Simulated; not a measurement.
# CmAs: single point, PBE, ferromagnetic start (computed with an electronic-structure code, plane waves, PAW)

```cif
data_structure
_symmetry_space_group_name_H-M 'Fm-3m'
_symmetry_Int_Tables_number 225
_cell_length_a 5.9010
_cell_length_b 5.9010
_cell_length_c 5.9010
_cell_angle_alpha 90.000
_cell_angle_beta 90.000
_cell_angle_gamma 90.000
_cell_volume 205.48
loop_
_atom_site_label
_atom_site_type_symbol
_atom_site_symmetry_multiplicity
_atom_site_Wyckoff_symbol
_atom_site_fract_x
_atom_site_fract_y
_atom_site_fract_z
_atom_site_occupancy
Cm1 Cm 4 b 0.50000 0.00000 0.00000 1
As1 As 4 a 0.00000 0.00000 0.00000 1
```

Command:

```bash
dft run input.yaml --threads 4 --pin off --max-ram 6144MiB --backend cpu --events-out ev --progress --plain --runs-dir out
```

Input file:

```yaml
crystal:
  lattice:
    - [0.0, 2.9504988144, 2.9504988144]
    - [2.9504988144, 0.0, 2.9504988144]
    - [2.9504988144, 2.9504988144, 0.0]
  atoms:
    - { symbol: Cm, position: [0.5, 0.5, 0.5], spin: 7.0 }
    - { symbol: As, position: [0.0, 0.0, 0.0] }
basis:
  ecutwfc: 420
  ecutrho_ratio: 4
kpoints:
  mp_grid: { grid: [8, 8, 8] }
hamiltonian:
  xc: pbe
scf:
  occupations: { method: gaussian, width: 0.05 }
output:
  forces: true
  stress: true
  eigenvalues: true
  populations: true
magnetization:
  spin_polarized: true
```

Output (shortened):

```
Cm: projections on atomic orbitals take those of the free atom [Xe 4f14 5d10] 5f7 6s2 6p6 6d1 7s2, of charge +0.00 (hamiltonian.pseudopotentials.projection_atoms); the dataset's partial waves leave at most 1.5e-4 of an orbital's norm unspanned inside its sphere
Engine: dft, aarch64-unknown-linux-gnu
Crystal: 2 atoms, lattice volume = 51.371 Å³
Basis set: ecut = 420 eV, 965 PW (Γ), exchange–correlation on 60×60×60 points (8 copies of the dense FFT grid, shifted against one another)
Symmetry: 48 space group operations
Space group: Fm-3m (ITA 225), of the structure as read, at distance tolerance 3.7e-5 Å
Magnetic group: BNS 225.116 (UNI 1618), of the structure as read, at distance tolerance 3.7e-5 Å
k-points: 29 of 512
Starting moments: Σ|m| = 7 μB on 1 of 2 sites
Initial wavefunctions: pseudopotential atomic-orbital guess
[…]
SCF iter  11: F=-21053.126759 eV  HF=-21053.126759 eV  |F-HF|=8.55e-9  |Δ(HF+E_count)|=   7.22e-8  Δρ=3.67e-6 (↑2.63e-6 ↓3.67e-6)  dr2=2.18e-8  dr2_m=1.61e-9  M=6.980 μB ∫|m|=7.158 μB  ethr=3.03e-10  ⟨swp⟩=4.9  Hψ=5646  notcnv=0
SCF 1 converged in 11 iterations: F = -21053.126759 eV  dr2 = 2.18e-8
  greatest PAW one-centre occupation: 0.999 electrons in one spin orbital (limit 2), on the As atom at site 1 (counted from 0), in its partial waves of l = 2
SCF converged after 11 iterations
Magnetization: 6.9802 μB (19.9901 up, 13.0099 down)
Absolute magnetization: 7.1543 μB (∫|ρ↑−ρ↓|, with the PAW one-centre terms)
Spin contamination: 0.0388 ħ² per cell (⟨S²⟩ above its minimum at these occupations)
Per-site moments (μB) at R_I (Å): [(6.705227732145124, 1.21708076094), (-0.08338163744340885, 1.21708076094)]
Free energy (F): -21053.126759 eV
Harris-Foulkes:  -21053.126759 eV  (|F-HF|=8.55e-9)
Internal energy: -21053.126138 eV  (E = F + TS)
E sigma→0 (E₀):  -21053.126448 eV
Entropy (-TS):   -0.000621 eV (-0.310 meV/atom)
Fermi energy:    13.097237 eV
--- Forces (eV/Å), atoms counted from 1 ---
  atom   1  Cm     0.00000000    -0.00000000    -0.00000000
  atom   2  As    -0.00000000     0.00000000     0.00000000
--- Stress (GPa, compression-positive) ---
        1.035446       0.000000      -0.000000
        0.000000       1.035446      -0.000000
        0.000000      -0.000000       1.035446
  P = ⅓ Tr σ = 1.0354 GPa (10.354 kbar)
--- Löwdin populations: 2 sites ---
  site symbol       q [e]    m [muB]
     0     Cm     17.7331     7.1212
     1     As     15.2342    -0.1493
  spilling = 0.000993 (of n_electrons = 33.000000)
```

In short: gap on the mesh zero (metallic on this mesh); pressure 1.0 GPa; largest spin moment of an atom 6.71 μB, counted in the atom's sphere (Löwdin populations divide the density otherwise).

Time: 1.9 s on 4 threads of Arm Neoverse V2, with other jobs on the host, peak memory 0.42 GiB.

Caveats: a lower electronic state may exist; only parallel moments were run, and the real order may differ; spin–orbit coupling is left out; the cell was built from a structure type's sites at the measured volume; without a Hubbard U or exact exchange f levels lie too near the Fermi level, so a zero gap can be false.
